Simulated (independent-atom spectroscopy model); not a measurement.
**Data sheet for YTe₃ from an independent-atom model**

Density 6.316 g/cm³ (from a DFT-relaxed cell); formula mass 472 g/mol; mass fractions Y 18.8 %, Te 81.2 %.

**Neutron scattering length density.** Computed from tabulated neutron scattering lengths and cross sections; absorption goes as the wavelength, and magnetic scattering is left out.

Wavelength 1.798 Å.

| Item | Value |
| --- | --- |
| Scattering length density | 2.00 × 10⁻⁶ Å⁻² |
| Critical q | 0.0100 Å⁻¹ |
| Absorption coefficient | 0.124 cm⁻¹ |
| Incoherent coefficient | 0.00339 cm⁻¹ |
| N × coherent cross section (no crystal structure) | 0.163 cm⁻¹ |
| 1/e length, absorption and incoherent | 78.5 mm |
| X-ray scattering length density at Cu Kα (rₑNΣf₁, Henke) | 44.2 × 10⁻⁶ Å⁻² |

**Ion backscattering.** Simulated ion backscattering from a thin film (Rutherford cross sections with L'Ecuyer screening, mean atomic weights, no energy loss or resonances); ideal resolution, and atoms about as light as the ion give no peak.

Conditions: 0.1 MeV ¹H ions, scattering angle 170°.

| energy (keV) | assignment | relative intensity | kinematic factor | cross section (b/sr) |
| --- | --- | --- | --- | --- |
| 95.6 | Y | 19.4 | 0.9560 | 187 |
| 96.9 | Te | 100.0 | 0.9691 | 322 |
